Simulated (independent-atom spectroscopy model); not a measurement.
Model calculation of the angle-resolved photoelectron peak ratio of a uniform film on a substrate, with effective attenuation lengths from TPP-2M inelastic mean free paths (nominal band gaps) corrected for elastic scattering by the single-scattering albedo, Dirac-Hartree-Slater cross sections, magic-angle geometry in the dipole approximation. Angles are from the surface normal. Film Au (18.76 g/cm³) on Si (2.33 g/cm³), photon energy 9251.7 eV, peaks Au 3p3/2 (film) and Si 1s (substrate).

Attenuation lengths: 4.60 nm for the film peak in the film, 5.17 nm for the substrate peak in the film and 12.1 nm in the substrate.

Problem. The model is R = R∞·[1 − exp(−d/(L_f cos θ))]/exp(−d/(L_s cos θ)), with L_f and L_s the lengths of the film and substrate peaks in the film, and R∞ = 2.610 the ratio of the two bulk signals. How thick is the film?

```
emission angle (°)  film/substrate ratio
                 0                  1.12
                10                  1.14
                20                  1.21
                30                  1.33
                40                  1.54
                45                  1.69
                50                  1.91
                55                  2.20
```

Solution. d = 1.7 nm. At normal emission 1 − exp(−d/L_f) = 0.309 and exp(−d/L_s) = 0.720, which gives R ≈ 1.12.
